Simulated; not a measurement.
Problem. Name crystals whose computed values (r²SCAN (plane waves, PAW)) fall in these windows: B₀ by P(V) fit (GPa) 39 to 49; electron conductivity mass (mₑ) 0.0075 to 0.010; HSE06 gap (eV) 0.42 to 0.49.

Solution. 

```csv
crystal,B₀ by P(V) fit (GPa),electron conductivity mass (mₑ),HSE06 gap (eV)
"InAs, Pm-3n (In on 6c, As on 6d)",43.6,0.009,0.46
```
Others may fit too.

Typed or built starts, not in the databases checked: InAs, Pm-3n (In on 6c, As on 6d). Not the usual ambient phase: InAs, Pm-3n (In on 6c, As on 6d). The cell was relaxed under the symmetry of its start. The HSE06 gap was computed at the r²SCAN geometry on a coarse 2×2×2 k-mesh, so it is approximate. The electron mass is from the r²SCAN bands and doesn't belong to the HSE06 gap: in narrow-gap crystals like this one, the mass depends strongly on the functional's own gap. Scalar-relativistic: spin–orbit coupling is off unless named, which matters more the heavier the elements.

Potentials: the earlier of the program's two PAW sets. The files were generated under PBE; for other functionals the program regenerates the frozen cores, and for LDA and PBEsol the local potential too.
